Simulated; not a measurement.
## Property card for two-dimensional HfMo$_{2}$C$_{2}$O$_{2}$

HfMo$_{2}$C$_{2}$O$_{2}$:
```yaml
crystal:
  lattice:
    - [3.01324, 0.00000, 0.00000]
    - [-1.50662, 2.60955, 0.00000]
    - [0.00000, 0.00000, 42.00000]
  atoms:
    - { symbol: O, position: [0.66667, 0.33333, 0.40767] }
    - { symbol: Mo, position: [0.33333, 0.66667, 0.43575] }
    - { symbol: C, position: [0.66667, 0.33333, 0.46601] }
    - { symbol: Hf, position: [0.00000, 0.00000, 0.50000] }
    - { symbol: C, position: [0.33333, 0.66667, 0.53399] }
    - { symbol: Mo, position: [0.66667, 0.33333, 0.56425] }
    - { symbol: O, position: [0.33333, 0.66667, 0.59233] }
```
Free-standing layer in the xy plane with vacuum along z and no interaction between images.

Method: PBE (plane waves, PAW). Lattice and atoms are relaxed at this level; other levels are named.

Structure:

In-plane lattice: a = 3.013 Å
Distance between the outermost nuclei: 7.76 Å

Electronic structure:

- Electronic character = no gap, with almost no states at the Fermi level
- Work function = 6.44 eV
- Gap with spin–orbit coupling = about 0.16 eV on the mesh and path

Phonons:

Highest zone-centre frequency: 769 cm⁻¹
Dynamical stability at Γ: no clearly imaginary mode

Space group P-3m1 (ordered double-metal MXene-type). The layer was typed in or built on a layer type; whether it exists free-standing was not checked. The PBE relaxation kept the symmetry of its start. No spin polarisation was allowed. No Hubbard U is applied. A small band overlap can be real or an error of a semilocal functional. As this level gives no gap, phonon frequencies hold no LO–TO term and depend on the k-mesh and smearing (Fermi–Dirac, 0.1 eV here). Scalar-relativistic: spin–orbit coupling is off unless named, which matters more the heavier the elements.

Potentials: the later of the program's two PAW sets.
